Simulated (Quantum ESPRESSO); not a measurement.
Field gradients of Sr2ZrO4 from PBE PAW (JTH datasets; density from pw.x of a modified build of Quantum ESPRESSO, gradients reconstructed from it by a script). The input of pw.x:

```
&CONTROL
  calculation = 'scf'
  prefix = 'x'
  pseudo_dir = './pseudo'
  outdir = './out'
  tprnfor = .true.
/
&SYSTEM
  ibrav = 0
  nat = 7
  ntyp = 3
  ecutwfc = 45
  ecutrho = 180
  occupations = 'fixed'
  nbnd = 32
/
&ELECTRONS
  conv_thr = 1e-11
/
ATOMIC_SPECIES
Sr 87.620 Sr.GGA_PBE-JTH.UPF
Zr 91.224 Zr.GGA_PBE-JTH.UPF
O 15.999 O.GGA_PBE-JTH.UPF
CELL_PARAMETERS angstrom
   -2.087585000000     2.087585000000     6.423165000000
    2.087585000000    -2.087585000000     6.423165000000
    2.087585000000     2.087585000000    -6.423165000000
ATOMIC_POSITIONS crystal
Sr     0.352540000000     0.352540000000     0.000000000000
Sr     0.647460000000     0.647460000000     0.000000000000
Zr    -0.000000000000     0.000000000000     0.000000000000
O      0.166070000000     0.166070000000     0.000000000000
O      0.833930000000     0.833930000000     0.000000000000
O      0.500000000000     0.000000000000     0.500000000000
O      0.000000000000     0.500000000000     0.500000000000
K_POINTS automatic
8 8 8 0 0 0
```
The geometry is a computed Materials Project entry, not a measured one. It is Sr2ZrO4 in I4/mmm; whether this form has been observed was not checked. Stability against distortions was not tested. Forces on the atoms reach 0.24 eV/Å at this level. The run has no spin polarisation.

Vzz is the sum of three terms, each taken along its main axis: the smooth valence density, the ions (nucleus and frozen core) with the augmentation charges of all other spheres, and the all-electron minus smooth density in the atom's own sphere. The split hangs on the datasets.  Cores are frozen. Against all-electron runs on small test molecules, this scheme's |Vzz| missed by −2 to +6 % on O. Sr, Zr had no test against all-electron runs.

```
site             smooth valence density  ions and other spheres  own sphere  Vzz (a.u.)
---------------  ----------------------  ----------------------  ----------  ----------
Sr (atoms 1, 2)                  -0.086                   0.080  (withheld)  (withheld)
Zr (atom 3)                       0.124                  -0.126  (withheld)  (withheld)
O1 (atoms 4, 5)                  -0.497                   0.434  (withheld)  (withheld)
O2 (atoms 6, 7)                  -0.640                   0.613  (withheld)  (withheld)
```

Problem. What belongs in the gaps?

Solution. 
- Sr (atoms 1, 2), own sphere: -0.739
- Sr (atoms 1, 2), Vzz (a.u.): -0.745
- Zr (atom 3), own sphere: 0.075
- Zr (atom 3), Vzz (a.u.): 0.074
- O1 (atoms 4, 5), own sphere: -0.249
- O1 (atoms 4, 5), Vzz (a.u.): -0.312
- O2 (atoms 6, 7), own sphere: -0.170
- O2 (atoms 6, 7), Vzz (a.u.): -0.196
